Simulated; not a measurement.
The relaxed structure here is a generated cell of TiC: the first start was made by placing the elements on the sites of a structure type, and the end was not matched to a known phase here, so it may be hypothetical. Known forms of TiC include space group No. 225.

A relaxed structure of TiC. Space group Pmma (No. 51). Calculation: r2SCAN (plane waves to 500 eV, PAW, scalar-relativistic).

Space group Pmma (No. 51); a = 5.3961 Å, b = 2.8874 Å, c = 2.7754 Å, α = β = γ = 90.00°

| atom | site | symmetry | x | y | z |
|---|---|---|---|---|---|
| Ti | 2e | mm2 | 0.2500 | 0.0000 | 0.2389 |
| C | 2d | .2/m. | 0.5000 | 0.5000 | 0.5000 |

```yaml
volume_per_atom: 10.81 Å³
band_gap: no gap (metallic)
Density of states at the Fermi level: about 0.22 states/eV/atom (0.05 eV Fermi–Dirac broadening, 9×16×17 k-mesh)
shortest_distances: C–Ti 2.10 Å; C–C 2.70 Å; Ti–Ti 2.78 Å
k-mesh: 9×16×17
```

Band energies at high-symmetry points (eV from the Fermi level; labels of this space group; no spin-orbit coupling), from −5 eV up to 1.7 eV:

```
point                                       energies
-----  ---------------------------------------------
Γ            -3.16 -2.87 -1.70 -0.28 -0.26 0.81 1.23
X      -3.61 -3.61 -2.36 -2.36 -1.90 -1.90 1.36 1.36
S                            -3.08 -3.08 -0.74 -0.74
Y             -3.88 -3.50 -2.55 -1.55 0.02 1.40 1.63
Z            -4.45 -4.44 -1.68 -1.35 -0.51 0.16 1.29
U                            -3.04 -3.04 -1.68 -1.68
R      -4.53 -4.53 -4.06 -4.06 -3.01 -3.01 1.45 1.45
T       -4.84 -4.34 -4.12 -2.87 -0.30 0.56 1.08 1.40
```

No spin polarisation in the result.

The run could not lose the symmetry of its start: the end is stationary, and may be a saddle point rather than a minimum.

It was reached from a disturbed copy of a Pm-3m (No. 221) cell (CsCl type), against which it lies -0.43 eV/atom.
